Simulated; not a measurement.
YTe:
```
YTe
1.0
    4.11081     0.00000     0.00000
   -2.05541     3.56007     0.00000
    0.00000     0.00000     4.05910
Y Te
1 1
Direct
  0.00000   0.00000   0.00000
  0.33333   0.66667   0.50000
```
The run started spin-polarised and ended ferromagnetic.

Relaxed with r²SCAN. Special points in fractions of this cell's reciprocal vectors: Γ (0.000, 0.000, 0.000); M (0.500, 0.000, 0.000); K (0.333, 0.333, 0.000); A (0.000, 0.000, 0.500); L (0.500, 0.000, 0.500); H (0.333, 0.333, 0.500).

Task: List the band energies nearest the Fermi level at these points for r²SCAN in a plane-wave PAW code.

Result: In eV from the Fermi level; about four levels below and three above (degenerate sets whole), none deeper than 8.9 eV; points with the same levels are listed once.

```tsv
k	below	above
Γ ↑	-2.61 -2.61 -2.41 -1.63	1.50 2.41 2.41
M ↑	-5.89 -3.03 -2.56 -1.24	1.95 3.05 3.08
K ↑	-5.24 -4.58 -3.01	0.77 1.03 1.54
A ↑	-6.49 -2.08 -2.08	0.57 0.57 2.28
L ↑	-5.03 -4.76 -3.32 -1.02	2.60 3.07 3.40
H ↑	-4.89 -4.86 -3.76 -0.54	2.21 3.23 3.49
Γ ↓	-2.41 -2.41 -2.35 -0.62	2.46 2.64 2.64
M ↓	-5.62 -2.96 -2.51 -0.32	2.17 3.48 3.62
K ↓	-5.03 -4.31 -2.95	1.32 1.81 2.13
A ↓	-6.02 -2.04 -2.04	1.26 1.26 2.52 2.52
L ↓	-4.90 -4.69 -3.27	0.47 2.89 3.55
H ↓	-4.84 -4.75 -3.66	1.06 2.88 3.45
```

Space group P-6m2. The workflow started from a Materials Project entry (that database holds measured and hypothetical structures alike); the Crystallography Open Database copy checked does not list it. COD files the formula under space group No. 225, so this cell is another polymorph or a model. Its standing as an ambient phase is unchecked. Symmetry was held in the r²SCAN relaxation; whether a distortion lowers the energy is not shown. The final state is ferromagnetic, chosen from 4 collinear starts compared on coarse meshes (ties went to the first, and starts can fall back to one state), not a proven ground state. Other orbital occupations within this spin state were not tried. No Hubbard U is applied. Scalar-relativistic: spin–orbit coupling is off unless named, which matters more the heavier the elements.

Potentials: the later of the program's two PAW sets.
